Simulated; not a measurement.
ScSiO in space group P4/nmm (No. 129; Sc on 2c, Si on 2a, O on 2c) under volume change, DFT-PBE with PAW potentials, shape and atoms relaxed at each volume.

| V (Å³/atom) | E − E(relaxed) (meV/atom) | P (GPa) |
|---|---|---|
| 12.180 | 50.9 | 14.79 |
| 12.581 | ___ | ___ |
| 12.983 | 5.0 | 4.12 |
| 13.384 | 0.0 | 0.00 |
| 13.786 | 4.5 | -3.48 |
| 14.187 | 16.9 | -6.38 |
| 14.589 | ___ | ___ |

Task: What belongs in the gaps?

Result: 
- 12.581, E − E(relaxed) (meV/atom): 21.3
- 12.581, P (GPa): 9.01
- 14.589, E − E(relaxed) (meV/atom): 36.0
- 14.589, P (GPa): -8.78

Task: What does a third-order Birch–Murnaghan fit give for V₀, B₀ and B′?

Result: V₀ = 13.38 Å³/atom, B₀ = 125 GPa, B′ = 4.8.

The start of the workflow was typed in or built on a structure type; neither database checked (COD, Materials Project) lists it. Whether it is the stable phase at ambient conditions was not checked. The PBE relaxation kept the symmetry of its start; its stability against distortions is not shown here. The run is not spin-polarised.

Potentials: the earlier of the program's two PAW sets.
